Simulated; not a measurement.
A starting guess for Bi₂Te₃:

```
CELL_PARAMETERS angstrom
      5.06707     0.00000     0.00000
     -2.53353     4.38821     0.00000
      0.00000     0.00000     7.89526
ATOMIC_POSITIONS crystal
  Bi 0.33333 0.66667 0.24670
  Bi 0.66667 0.33333 0.75330
  Te 0.00000 0.00000 0.00000
  Te 0.33333 0.66667 0.64700
  Te 0.66667 0.33333 0.35300
```

Question: What pressure and largest force component does PBE in a plane-wave PAW code find here?

Answer: 2.3 GPa and 0.68 eV/Å.

Question: Cell and atoms are relaxed under the start's symmetry. What changes?

Answer: The volume grows by 8.0 % and the energy changes by -241 meV/atom; space group P-3m1. Structure at the end of this first relaxation, on a coarse k-mesh:
```
CELL_PARAMETERS angstrom
      4.43079     0.00000     0.00000
     -2.21540     3.83718     0.00000
      0.00000     0.00000    11.14869
ATOMIC_POSITIONS crystal
  Bi 0.33333 0.66667 0.18467
  Bi 0.66667 0.33333 0.81533
  Te 0.00000 0.00000 0.00000
  Te 0.33333 0.66667 0.66048
  Te 0.66667 0.33333 0.33952
```

The cell is a constructed one: a structure type filled with these elements; neither database checked (COD, Materials Project) lists it. It is not the phase usual at ambient conditions (space group No. 166). The cell was relaxed with PBE under the symmetry of its start; whether a distortion lowers the energy is not shown. Scalar-relativistic: spin–orbit coupling is off unless named, which matters more the heavier the elements.

Potentials: the later of the program's two PAW sets.
